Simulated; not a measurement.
## TiO: a faulty run and its cure

Intended: TiO, PBE, plane waves and PAW. The input:

```yaml
crystal:
  lattice:
    - [4.989087772, 0.0, 0.0]
    - [-2.494543886, 4.3206767523, 0.0]
    - [0.0, 0.0, 2.87331344]
  atoms:
    - { symbol: Ti, position: [0.6910068294, 0.3155284634, 0.4862740106] }
    - { symbol: Ti, position: [0.3450658536, 0.6423257171, 0.4575387197] }
    - { symbol: Ti, position: [-0.0283234615, -0.0118423111, 0.010280803] }
    - { symbol: O, position: [0.6219329138, 0.6316854141, 0.0603204162] }
    - { symbol: O, position: [0.3769348873, 0.0228696307, 0.0169958691] }
    - { symbol: O, position: [-0.0273553912, 0.381349983, 0.016021775] }
basis:
  ecutwfc: 420
kpoints:
  mp_grid: { grid: [6, 6, 8] }
hamiltonian:
  xc: pbe
scf:
  occupations: { method: gaussian, width: 0.1 }
output:
  forces: true
  stress: true
  eigenvalues: true
relax:
  adjacent_minimum: "off"
  f_tol: 0.005
  max_steps: 2
  cell: { stress_tol: 0.05 }
```

Command:

```bash
dft run input.yaml --threads 1 --pin off --max-ram 2560MiB --backend cpu --events-out ev --progress --plain --runs-dir out
```

Output, shortened (HF is the Harris–Foulkes energy, dr2 the density residual in eV):

```text
Basis set: ecut = 420 eV, 1251 PW (Γ), exchange–correlation on 72×72×40 points (8 copies of the dense FFT grid, shifted against one another)
Bands: 33, of which v1, the nominal top of the filled ones, is band 27 counted from 1 (26 counted from 0)
Symmetry: 1 space group operations
Space group: P1 (ITA 1), of the structure as read, at distance tolerance 4.0e-5 Å
k-points: 148 of 288 (time reversal used)
Initial density: superposition of atomic densities, corrected by the library's trained network
SCF iter   1: HF=-9207.419819 eV  Δρ=1.11e-2  dr2=9.87e-2
SCF iter   2: HF=-9207.414586 eV  Δρ=5.82e-3  dr2=2.76e-2
SCF iter   3: HF=-9207.412805 eV  Δρ=1.42e-3  dr2=2.19e-3
SCF iter   4: HF=-9207.412490 eV  Δρ=4.61e-4  dr2=1.79e-4
   ...
SCF 1 converged in 8 iterations: F = -9207.412471 eV  dr2 = 2.98e-8
relax step   1: F+E_penalty+E_count = -9207.41247096 eV  Δ(F+E_penalty+E_count) = +0.000e0 eV  max|allowed force component| = 3.639e0 eV/Å  Δτ_max = 0.0000 Å  P = +18.840 GPa  Ω = 61.938 Å³  (8 SCF iters, dr2 threshold 1.00e-7 eV, accepted)
Crystal: 6 atoms, lattice volume = 63.144 Å³
Basis set: ecut = 420 eV, 1255 PW (Γ), exchange–correlation on 72×72×40 points (8 copies of the dense FFT grid, shifted against one another)
Initial density: handed on by an earlier stage of this run
SCF iter  10: HF=-9208.614525 eV  Δρ=1.50e-6  dr2=2.48e-9
SCF iter  11: HF=-9208.614525 eV  Δρ=6.51e-7  dr2=3.44e-10
SCF iter  12: F=-9208.614525 eV  HF=-9208.614525 eV  Δρ=1.78e-7  dr2=3.09e-11
SCF 2 converged in 12 iterations: F = -9208.614525 eV  dr2 = 3.09e-11
relax step   2: F+E_penalty+E_count = -9208.61452465 eV  Δ(F+E_penalty+E_count) = -1.202e0 eV  max|allowed force component| = 2.175e0 eV/Å  Δτ_max = 0.1205 Å  P = +5.045 GPa  Ω = 63.144 Å³  energy of the carried Pulay correction = -4.356e-3 eV  (12 SCF iters, accepted)
Step failed. What follows is not a result of the run: it is the report of the last solve that finished, which converged after 12 SCF iterations.
Free energy (F): -9208.614525 eV
E sigma→0 (E₀):  -9208.611974 eV
Entropy (-TS):   -0.005101 eV (-0.850 meV/atom)
Fermi energy:    15.635158 eV
--- Forces (eV/Å), atoms counted from 1 ---
  atom   1  Ti    -1.98480898     0.24204392     1.34191505
  atom   2  Ti    -1.50398511     0.67030253     2.17512100
  atom   3  Ti     0.83415438     1.54691139    -0.24882815
  atom   4  O      0.47963398    -2.14344867    -1.80784163
  atom   5  O      0.51114209    -0.72063822    -0.47090999
  atom   6  O      1.66386227     0.40482972    -0.98945593
--- Stress (GPa, compression-positive) ---
        9.441493       4.965935      -5.981780
        4.965935       1.511554       1.248645
       -5.981780       1.248645       2.462230
  P = ⅓ Tr σ = 4.4718 GPa (44.718 kbar)
```

Question: What is wrong, and how is it cured?

Answer: The fault is a relaxation cut at too few steps. Forces or stress still stood over their tolerances at the last step allowed. The cure is more steps.

The change to the input:

```diff
 relax:
-  max_steps: 2
+  max_steps: 100
```

Result of the mended run: a pressure of 0.01 GPa, no gap.

The mended run took 9.4 min on 1 thread of Arm Neoverse N1, on a shared host, peak memory 0.5 GiB.

